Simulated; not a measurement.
Data:

Starting cell, hypothetical WGe (rock salt):

```xyz
4
Lattice="0.0000 5.0977 5.0977 2.5488 2.5488 5.0977 2.5488 2.5488 0.0000" Properties=species:S:1:pos:R:3 pbc="T T T"
Ge     0.0000     0.0000     0.0000
Ge     2.5488     5.0977     7.6465
W      2.5488     7.6465     7.6465
W      2.5488     5.0977     5.0977
```

The atoms are displaced by Q × the pattern below (from a DFPT mode at X = (0.5, 0.5, 0.0), largest move 1; Q in Å), at fixed cell. It is one choice among 2 degenerate patterns. (q is in reciprocal vectors of the primitive cell; the cell shown is doubled to hold the pattern.)

```csv
atom,x,y,z
Ge1,0.000,-0.949,0.000
Ge2,0.000,0.949,0.000
W3,0.000,1.000,0.000
W4,0.000,-1.000,0.000
```

These are PBEsol (plane waves to 420 eV, PAW, scalar-relativistic) values and carry that method's errors. k mesh 16×16×16 (Γ-centred), Fermi-Dirac smearing 0.05 eV. E stands for the smeared free energy. With partly filled bands, energies and forces of such displacements shift with the k mesh and the smearing. Spin-orbit coupling is left out, though W is heavy. WGe is run without spin polarisation. WGe was placed on the rocksalt prototype; in this space group it isn't among the measured cells at hand, so it is a hypothetical phase, unless it forms under other conditions. WGe was relaxed with its symmetry unable to fall. The zero of ΔE is the undisplaced structure.

The scan covers Q from -0.660 to 0.660 Å in 13 points.

Question: Which space group does the distorted structure have?

Answer: Cmcm (No. 63), lowered from Fm-3m.

Question: Is this a single well or a double well?

Answer: A double well: the undisplaced structure is a maximum between two minima.

Question: What is the energy change at Q = 0.660 Å?

Answer: -173 meV/cell.

Question: By a smooth curve, how deep is the well, measured from the undisplaced structure?

Answer: 246 meV/cell, cell held fixed.

Question: By a smooth curve through the points, how far does the most displaced atom move to reach the deepest minimum?

Answer: 0.45 Å from zero.

(For displaced atoms, the force is minus the slope of the energy, and its curvature is a force constant, which sets phonon frequencies.)
